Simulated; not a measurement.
RuRhN$_{2}$:
```yaml
crystal:
  lattice:
    - [1.37890, 0.79611, 6.38715]
    - [-1.37890, 0.79611, 6.38715]
    - [0.00000, -1.59221, 6.38715]
  atoms:
    - { symbol: Ru, position: [0.50000, 0.50000, 0.50000] }
    - { symbol: Rh, position: [0.00000, 0.00000, 0.00000] }
    - { symbol: N, position: [0.90028, 0.90028, 0.90028] }
    - { symbol: N, position: [0.09972, 0.09972, 0.09972] }
```
The run is spin-polarised and ferromagnetic, with a weak moment of about 0.13 μB per cell, mostly on Ru.

Relaxed with PBEsol. Special points in fractions of this cell's reciprocal vectors: Γ (0.000, 0.000, 0.000); T (0.500, 0.500, 0.500); H2 (0.823, 0.177, 0.500); H0 (0.500, -0.177, 0.177); L (0.500, 0.000, 0.000); S0 (0.339, -0.339, 0.000); S2 (0.661, 0.000, 0.339); F (0.500, 0.000, 0.500).

List the band energies nearest the Fermi level at these points for DFT-PBEsol with PAW potentials.

In eV from the Fermi level; about four levels below and three above (degenerate sets whole), none deeper than 8.9 eV; … stands for higher levels left out; points with the same levels are listed once.

```csv
k,below,above
Γ ↑,-1.06 -1.06 -0.82 -0.82,3.95 3.95 …
T ↑,-2.35 -2.35 -2.16 -2.16 -1.22,0.95 0.95 3.19 3.19
H2 ↑,-2.17 -1.43 -0.43 -0.26,0.44 2.29 3.79
L ↑,-3.27 -3.01 -1.45 -0.07,0.30 0.62 0.81
S0 ↑,-2.47 -2.17 -1.31 -0.70,0.00 0.38 2.26
F ↑,-2.32 -1.89 -1.46 -0.07,0.62 1.29 2.19
Γ ↓,-1.05 -1.05 -0.79 -0.79,4.00 4.00 …
T ↓,-2.35 -2.35 -2.08 -2.08 -1.18,0.96 0.96 3.24 3.24
H2 ↓,-2.16 -1.40 -0.38 -0.20,0.50 2.32 3.83
L ↓,-4.63 -3.26 -2.97 -1.44,0.04 0.31 0.62
S0 ↓,-2.46 -2.15 -1.29 -0.64,0.05 0.44 2.29
F ↓,-3.24 -2.30 -1.86 -1.45,0.04 0.62 1.35
```

Space group R-3m. The start of the workflow was typed in or built on a structure type; neither database checked (COD, Materials Project) lists it. Its standing as an ambient phase is unchecked. The cell was relaxed with PBEsol under the symmetry of its start; its stability against distortions is not shown here. Magnetic state: ferromagnetic, the only order run, not a proven ground state. Its formation energy is positive at this level, so the cell may be metastable or incomplete. No Hubbard U is applied. Scalar-relativistic: spin–orbit coupling is off unless named, which matters more the heavier the elements.

Potentials: the later of the program's two PAW sets.
